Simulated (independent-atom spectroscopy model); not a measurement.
Calculated: specular X-ray reflectivity by Parratt recursion with Névot-Croce roughness and Henke factors; no beam divergence or background; θ is the grazing angle of incidence, not 2θ. Photon energy 6930.3 eV (λ = 1.7890 Å).

Question: A film of HfN lies on InP (density 4.81 g/cm³, roughness 0.7 nm). What thickness, density and surface roughness give this curve?

```csv
θ (°),log₁₀ R
0.09,-0.01
0.13,-0.02
0.17,-0.03
0.21,-0.03
0.25,-0.04
0.29,-0.05
0.33,-0.06
0.37,-0.08
0.41,-0.10
0.45,-0.13
0.49,-0.19
0.53,-0.36
0.57,-0.77
0.61,-0.86
0.65,-1.40
0.69,-1.31
0.73,-1.35
0.77,-1.86
0.81,-1.93
0.85,-1.71
0.89,-1.91
0.93,-2.46
0.97,-2.32
1.01,-2.12
1.05,-2.29
1.09,-2.80
1.13,-2.79
1.17,-2.51
1.21,-2.58
1.25,-2.99
1.29,-3.27
1.33,-2.93
1.37,-2.86
1.41,-3.11
1.45,-3.58
1.49,-3.43
1.53,-3.20
1.57,-3.28
1.61,-3.65
1.65,-3.92
1.69,-3.62
1.73,-3.53
1.77,-3.72
1.81,-4.13
1.85,-4.12
1.89,-3.88
1.93,-3.89
1.97,-4.16
2.01,-4.50
2.05,-4.34
2.09,-4.18
2.13,-4.28
2.17,-4.59
2.21,-4.78
2.25,-4.59
2.29,-4.51
2.33,-4.67
2.37,-4.98
2.41,-5.03
2.45,-4.87
```

Answer: The curve was made with thickness 26.4 nm, density 12.83 g/cm³ and roughness 0.54 nm. In a fit the fringe spacing fixes the thickness, the fringe contrast, and the critical angle where the film's is the higher one, the density, and the decay at high angle the roughness. Three successive clear minima on this grid, from 2.01° to 2.41°, give λ/(2Δsin θ) ≈ 26 nm without a refraction correction.
